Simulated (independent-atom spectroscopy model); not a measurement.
X-ray reflectivity of SrTiO₃ / InP

Model calculation of the specular X-ray reflectivity by Parratt recursion with Névot-Croce roughness and Henke factors; no beam divergence or background; θ is the grazing angle of incidence, not 2θ. Photon energy 6930.3 eV; layers from the top.

```
 layer  density (g/cm³)  thickness (nm)  roughness of its top (nm)
SrTiO₃              4.7             3.2                       0.75
   InP             4.81       substrate                       0.42
```

```csv
θ (°),log₁₀ R
0.1,-0.02
0.15,-0.03
0.2,-0.05
0.25,-0.07
0.3,-0.12
0.35,-0.38
0.4,-0.92
0.45,-1.29
0.5,-1.57
0.55,-1.81
0.6,-2.02
0.65,-2.22
0.7,-2.40
0.75,-2.57
0.8,-2.73
0.85,-2.89
0.9,-3.04
0.95,-3.19
1,-3.33
1.05,-3.47
1.1,-3.61
1.15,-3.75
1.2,-3.88
1.25,-4.00
1.3,-4.13
1.35,-4.24
1.4,-4.36
1.45,-4.47
1.5,-4.57
1.55,-4.67
1.6,-4.77
1.65,-4.87
1.7,-4.96
1.75,-5.06
1.8,-5.15
1.85,-5.25
1.9,-5.34
1.95,-5.44
2,-5.54
2.05,-5.65
2.1,-5.76
2.15,-5.87
2.2,-5.99
2.25,-6.12
2.3,-6.25
2.35,-6.39
2.4,-6.53
2.45,-6.69
2.5,-6.86
2.55,-7.03
```

The reflectivity stays below one half from 0.35° on. Away from its ends the grid shows no minima deeper than 0.02 in log₁₀ R, and log₁₀ R is -7.0 at 2.55°.
